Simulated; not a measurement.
## Li3VH16O12: a ladder of calculations

Cell of run 1: a computed structure from the Materials Project (it need not be an observed phase), atoms as given.

```
Li V H O
1.0
     5.98252    0.00000    0.00000
     0.08934    6.51596    0.00000
     0.08249    0.06099    7.33701
Li V H O
3 1 16 12
Direct
  0.60026 0.73316 0.06403
  0.00377 0.23308 0.35645
  0.50249 0.12014 0.58520
  0.08641 0.61537 0.85189
  0.35382 0.58255 0.31245
  0.54508 0.69854 0.41694
  0.55027 0.11872 0.98063
  0.35220 0.04741 0.10940
  0.04308 0.61199 0.45496
  0.00701 0.60538 0.23520
  0.05065 0.19549 0.01774
  0.01285 0.96151 0.09010
  0.11441 0.97865 0.60108
  0.11151 0.21045 0.67361
  0.61721 0.15050 0.26569
  0.61972 0.37412 0.35212
  0.49785 0.40670 0.83222
  0.74731 0.31433 0.80806
  0.49979 0.75845 0.71136
  0.74985 0.80076 0.63489
  0.01439 0.74579 0.65106
  0.01514 0.35634 0.83562
  0.37486 0.63272 0.88231
  0.93327 0.71901 0.03421
  0.51795 0.61215 0.30651
  0.51819 0.03031 0.09085
  0.07727 0.53113 0.34097
  0.07658 0.09820 0.12339
  0.16789 0.12109 0.57006
  0.67073 0.22872 0.37497
  0.58441 0.27687 0.80246
  0.58608 0.83042 0.61120
```

Atom numbers follow the list; atoms alike are taken as one site, whose name carries the number of the first.

All runs are DFT with the program (plane waves and PAW, scalar-relativistic unless spin–orbit coupling is named, Γ-centred meshes, Fermi–Dirac smearing where given) in this cell.

Run 1: PBE, atoms as given; 420 eV, 4×4×3 k-points, smearing 0.02 eV.
Run 2: r2SCAN, atoms as given; 500 eV, 4×4×3 k-points, smearing 0.02 eV.
Run 3: PBE, gradients read without the response of the cores, atoms as given; 420 eV, 4×4×3 k-points, smearing 0.02 eV.

```json
{"run": "1", "O25 V_zz (η)": "-10.96 (0.89)", "O26 V_zz (η)": "-10.74 (0.88)", "O27 V_zz (η)": "-11.18 (0.92)", "O28 V_zz (η)": "-11.37 (0.93)", "O30 V_zz (η)": "-10.93 (0.90)"}
{"run": "2", "O25 V_zz (η)": "-11.38 (0.88)", "O26 V_zz (η)": "-11.15 (0.87)", "O27 V_zz (η)": "-11.58 (0.90)", "O28 V_zz (η)": "-11.75 (0.92)", "O30 V_zz (η)": "-11.33 (0.88)"}
{"run": "3", "O25 V_zz (η)": "?", "O26 V_zz (η)": "?", "O27 V_zz (η)": "?", "O28 V_zz (η)": "?", "O30 V_zz (η)": "?"}
```

V_zz in 10²¹ V/m²; 5 of the 32 sets of like atoms are followed.

**Question.** Estimate the row of run 3.

**Answer.** O25: -11.26 (0.89); O26: -11.03 (0.88); O27: -11.48 (0.92); O28: -11.67 (0.93); O30: -11.22 (0.90). It lies nearest to run 2, from whose tensors on these sites it differs by 0.13 at most (largest principal value of the difference, on O25). Taken one at a time, the functional (r2SCAN with its higher cutoff) moves the tensors on these sites by up to 0.42 (largest principal value of the change, on O25), the response of the cores by 0.30 (O28).

In runs 1, 2, 3 the atoms aren't at the calculated equilibrium (largest force 0.76, 1.2, 0.76 eV/Å).

Cost: 3 timed runs behind this (inputs of 32 atoms) needed 2.2 to 4.6 min of wall time each, on one thread of Arm Neoverse V1. Launch command: `dft run input.yaml --threads 1 --pin off --max-ram 2560MiB --backend cpu --events-out ev --progress --plain --runs-dir out`. The hosts were shared, so the times are rough. The program was a development build.
